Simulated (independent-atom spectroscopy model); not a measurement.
**Tb₂C: electron backscattering and penetration**

Material: Tb₂C, density 7.837 g/cm³ (from a DFT-relaxed cell). Simulated by single-scattering Monte Carlo in a thick homogeneous target (6000 tracks per energy, so values carry statistical noise): Dirac partial-wave elastic cross sections of free atoms and continuous slowing down by the Joy-Luo formula, without straggling or secondary electrons. Tracks are followed down to 3 % of the beam energy or 100 eV, whichever is larger.

Input settings:

```yaml
task: "sem"
elements: ["Tb", "C"]
counts: [2, 1]
density: 7.837   # g/cm^3
beam_energy: [5, 25, 30]   # keV
tilt: 60   # deg
```

Beam tilt 60° from the normal.

```csv
beam (keV),backscatter coefficient,mean exit energy / beam energy,depth holding 99 % of tracks (nm),median deposition depth (nm),radius holding 90 % of exits (nm)
5,0.58,0.79,140,32,76
25,0.60,0.83,1600,420,880
30,0.60,0.83,2200,590,1200
```

Run: 1.6 s of CPU time on 1 thread of Intel(R) Xeon(R) Processor @ 2.60GHz (shared host), peak memory 0.87 GiB.
